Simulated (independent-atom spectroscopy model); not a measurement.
X-ray reflectivity of AlAs / GaAs

Simulated: specular X-ray reflectivity by Parratt recursion with Névot-Croce roughness and Henke factors; no beam divergence or background; θ is the grazing angle of incidence, not 2θ. Photon energy 8047.8 eV; layers from the top.

| layer | density (g/cm³) | thickness (nm) | roughness of its top (nm) |
| --- | --- | --- | --- |
| AlAs | 3.48 | 36.5 | 0.13 |
| GaAs | 5.32 | substrate | 0.3 |

(θ (°), log₁₀ R): (0.080, -0.01), (0.110, -0.01), (0.140, -0.02), (0.170, -0.02), (0.200, -0.03), (0.230, -0.05), (0.260, -0.19), (0.290, -0.21), (0.320, -1.63), (0.350, -0.96), (0.380, -1.72), (0.410, -2.01), (0.440, -1.60), (0.470, -2.04), (0.500, -2.80), (0.530, -2.11), (0.560, -2.18), (0.590, -2.92), (0.620, -2.78), (0.650, -2.44), (0.680, -2.69), (0.710, -3.47), (0.740, -2.94), (0.770, -2.75), (0.800, -3.11), (0.830, -3.72), (0.860, -3.13), (0.890, -3.04), (0.920, -3.47), (0.950, -3.88), (0.980, -3.32), (1.010, -3.29), (1.040, -3.77), (1.070, -4.02), (1.100, -3.51), (1.130, -3.51), (1.160, -4.02), (1.190, -4.15), (1.220, -3.69), (1.250, -3.72), (1.280, -4.24), (1.310, -4.29), (1.340, -3.85), (1.370, -3.90), (1.400, -4.42), (1.430, -4.42), (1.460, -4.01), (1.490, -4.07), (1.520, -4.59), (1.550, -4.54)

The reflectivity stays below one half from 0.32° on. Away from its ends the grid shows 12 minima deeper than 0.02 in log₁₀ R, and log₁₀ R is -4.5 at 1.55°.
